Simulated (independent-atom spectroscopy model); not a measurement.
Simulated ion backscattering from a thin film (Rutherford cross sections with L'Ecuyer screening, mean atomic weights, no energy loss or resonances); ideal resolution, and atoms about as light as the ion give no peak. Conditions: 2 MeV ⁴He ions, scattering angle 170°.

Question: Which composition gives this spectrum?

```
energy (keV)  relative intensity
        1131                10.6
        1525                21.8
        1791               100.0
```

In this model the signal per atom, relative to the largest, is 0.0529 for the peak at 1131, 0.218 for the peak at 1525, 1.00 for the peak at 1791.

A. NdSi₂Ni₂
B. Nd₆Si₃Ni₂
C. NdSi₂Ni
D. NdSi₂Ni₉

Answer: C. Assignments: 1131 Si, 1525 Ni, 1791 Nd. Intensity over signal per atom gives Si 10.6/0.0529 ≈ 200, Ni 21.8/0.218 ≈ 100, Nd 100.0/1.00 ≈ 100, in the ratio 2 : 1 : 1.
